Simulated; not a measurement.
The current through a thin insulator falls as exp(−2kd), with k the slowest decay constant of states in the gap.

sapphire serves as the reference. The Fermi level is put at mid-gap. Of the planes computed for each crystal, the one with the slowest decay is listed. Wanted: the thickness for 6 decades of attenuation, and how many decades a 1.0 nm film gains over the reference.

Methods, by column (unnamed code with an older set of its potentials): plane, in the cell as filed, gap, decay constant k, slowest state: r²SCAN, complex band structure, on cells taken as filed or relaxed beforehand.

Whether these are the forms stable at ambient conditions was not checked: HfO2 (Pbca, oP24). Cells under pressure at the level used (negative: too large): HfO2 (Pbca, oP24) 4 GPa, sapphire −7 GPa, HfSiO4 2 GPa. Spin–orbit coupling is left out unless named; no shift is given for BaTiO3, HfO2 (Pbca, oP24), HfSiO4, SrTiO3.

Definitions used: decades per nm = 2k × 10 Å/ln 10 = 8.686 k; thickness = 6/(decades per nm); extra decades of a 1.0 nm film = 1.0 × (row − reference).

| crystal | plane, in the cell as filed | gap on the mesh (eV) | k at mid-gap (1/Å) | planes computed | slowest state | decades per nm | thickness (nm) | decades beyond the reference |
|---|---|---|---|---|---|---|---|---|
| BaTiO3 (P4mm) | (100) | 2.20 | 0.284 | 2 | at Γ | 2.467 | 2.43 | −1.0 |
| HfO2 (Pbca, oP24) | (110) | 4.87 | 0.426 | 1 | at Γ | 3.700 | 1.62 | 0.3 |
| sapphire (α-Al2O3), reference | (100) | 6.76 | 0.394 | 1 | at Γ | 3.422 | 1.75 | 0.0 |
| TiO2 (Pbca) | (001) | 2.67 | 0.323 | 2 | at Γ | 1.543 | 3.89 | −1.9 |
| HfSiO4 (I4₁/amd) | (111) | 6.08 | 0.452 | 1 | at Γ | 3.926 | 1.53 | 0.5 |
| SrTiO3 (cubic perovskite) | (111) | 2.26 | 0.295 | 1 | at Γ | 2.562 | 2.34 | −0.9 |

Problem. A slip was made in one value of «decades per nm» and carried on. Locate it and redo the row.

Solution. The row of TiO2 shows 1.543. From its own inputs, decades per nm: 8.686 × 0.323 = 2.806. Carried on: thickness: 6/2.806 = 2.14 nm; decades beyond the reference: 1.0 × (2.806 − 3.422) = −0.6. The other rows agree with the rules.

With the correction: By decades per nm (highest first): HfSiO4 (3.926 ± 0.24) ≈ HfO2 (Pbca, oP24) (3.700 ± 0.22) ≈ sapphire (3.422 ± 0.21), TiO2 (2.806 ± 0.17), SrTiO3 (2.562 ± 0.15) ≈ BaTiO3 (2.467 ± 0.15). The ± follows from allowances picked for this note (decay constant k 6 %), carried to first order and added in quadrature; ≈ joins neighbours closer than their two ± added in quadrature. 1 of the 5 others clearly beat the reference on this figure.

The gaps are the functional's own, as a rule smaller than measured ones, and k shrinks with them; planes not computed could decay more slowly; interface matching and symmetry filtering by the electrodes are not included. Where several phases of a formula are at hand, those over 0.1 eV/atom above the lowest were not drawn (by r²SCAN where it compared them, else by the largest value; a layered or molecular lowest phase counts only with a dispersion term); other phases could lie lower still. Crystals of Pb, Bi, Tl or Hg, those whose gap spin–orbit coupling moves by over 0.3 eV, and those of Te, I or Sb with no such test at hand were not drawn. Rows were sampled with a lean to familiar crystals, related or not, whatever their agreement with measurement; tables with many equal figures were not kept. Limits of the draw: gap over 1 eV, no layered crystals, primitive or conventional cells alone; no unfamiliar magnets, and cubic perovskites only if shown or known to be stable. As a rule kept out of such tables: 4f compounds, open-shell compounds run without a Hubbard term, cells found unstable in the tests at hand, cells close to a higher symmetry, and runs set to a pressure or over 12 % in volume from the crystal's fullest run.
